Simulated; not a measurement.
# Run, PbF₂

Input file of the program:

```yaml
crystal:
  lattice:
    - [0.0, 2.863179, 2.863179]
    - [2.863179, 0.0, 2.863179]
    - [2.863179, 2.863179, 0.0]
  atoms:
    - { symbol: Pb, position: [0.0, 0.0, 0.0] }
    - { symbol: F, position: [0.25, 0.25, 0.25] }
    - { symbol: F, position: [0.75, 0.75, 0.75] }
  symmetry: { tolerance: 0.0003 }
kpoints:
  mp_grid: { grid: [8, 8, 8], shift: [0, 0, 0] }
  band_path:
    path:
      - [0.0, 0.0, 0.0]
      - [0.5, 0.0, 0.5]
      - [0.625, 0.25, 0.625]
      - [0.375, 0.375, 0.75]
      - [0.0, 0.0, 0.0]
      - [0.5, 0.5, 0.5]
      - [0.5, 0.25, 0.75]
      - [0.5, 0.0, 0.5]
    npoints: 8
magnetization:
  spin_polarized: false
scf:
  occupations: { method: fermi_dirac, width: 0.0103 }
  lower_state_search: "off"
  max_iter: 200
hamiltonian:
  pseudopotentials: { kind: paw }
  xc: pbe
basis:
  ecutwfc: 420
  fft_grid_basis: typed
output:
  forces: true
  stress: true
  eigenvalues: true
  bader: true
  populations: true
  elf: true
  write_potential: true
  volumetric_format: npy
  dos:
    e_range: [-12, 8]
    de: 0.05
    projected: { site_lists: { F: [F], Pb: [Pb] } }
checkpoint:
  read: saved_state
```

The saved state is an earlier solution for the same cell, perhaps on another mesh. 

Parts of the output:

```
Pseudopotentials: kind: paw
Pseudopotential: Pb, paw, valence charge 14, recommended cutoff 420 eV (normal), Pb.paw
Pseudopotential: F, paw, valence charge 7, recommended cutoff 420 eV (normal), F.paw
Functional definition: PBE
  exchange = pbe_x(kappa = kappa, mu = beta*pi^2/3)
  correlation = pbe_c(beta = beta)
Crystal: 3 atoms, lattice volume = 46.944 Å³
Basis set: ecut = 420 eV, 941 PW (Γ), exchange–correlation on 60×60×60 points (8 copies of the dense FFT grid, shifted against one another)
Bands: 18, of which v1, the nominal top of the filled ones, is band 14 counted from 1 (13 counted from 0)
Symmetry: 48 space group operations
Space group: Fm-3m (ITA 225), of the structure as read, at distance tolerance 1.1e-3 Å
k-points: 29 of 512
Initial density: read from a saved state, or passed on in memory by an earlier SCF of this step, an earlier step, the calling program or the single point that the run made first
Functional: x = pbe(κ = 0.804, μ = 0.2195), c = pbe(β = 0.0667)
SCF iter   1: F=—  Δρ=3.71e-4  dr2=4.52e-5
SCF iter   2: F=—  Δρ=2.03e-4  dr2=1.11e-5
SCF iter   3: F=—  Δρ=1.57e-4  dr2=7.45e-6
SCF iter   4: F=-13524.4595 eV  Δρ=1.36e-5  dr2=5.88e-8
Free energy (F): -13524.4595 eV
Harris-Foulkes:  -13524.4595 eV  (|F-HF|=1.81e-7)
Internal energy: -13524.4595 eV  (E = F + TS)
E sigma→0 (E₀):  -13524.4595 eV
Fermi energy:    8.9484 eV
--- Per-component energies (eV) ---
  E_band       = -88.7105
  E_kinetic    = 702.8497
  E_local      = -2140.4723  (includes V_loc(G=0)·N_el)
  E_nonlocal   = 497.4780
  E_hartree    = 825.2544
  E_xc         = -383.2504
  E_vxc        = -340.3171  (∫ρ·V_xc dr)
  E_paw        = -10802.0084  (= ΣΔE_a)
  E_vpaw       = -458.7655  (= ΣTr[D̂ρ^β])
  E_aug_tail   = 0.0042  (compensation charges beyond the density's cutoff)
  E_ewald      = -2224.3147
  E_smearing   =  0.0000  (= −TS)
--- Forces (eV/Å), atoms counted from 1 ---
  atom   1  Pb     0.0000     0.0000     0.0000
  atom   2  F      0.0000     0.0000     0.0000
  atom   3  F      0.0000     0.0000     0.0000
--- Stress (GPa, compression-positive) ---
       13.0687       0.0000       0.0000
        0.0000      13.0687       0.0000
        0.0000       0.0000      13.0687
  P = ⅓ Tr σ = 13.0687 GPa (130.687 kbar)
--- Löwdin populations: 3 sites ---
  site symbol       q [e]
     0     Pb     12.8686
     1      F      7.5238
     2      F      7.5238
  spilling = 0.0030 (of n_electrons = 28.0000)
--- Bader charges: 3 sites ---
  site symbol  charge [e]  shift [e]
     0     Pb      1.5758     0.0001
     1      F     -0.7879     0.0000
     2      F     -0.7879     0.0000
```

Absolute energies hang on the potentials; compare differences alone.

Origin: a known structure type with other elements, at an estimated volume, so it need not be a known compound.

Cost: the run behind this (3 atoms in its input) needed 16 s on one thread (processor not recorded). The program was a development build.
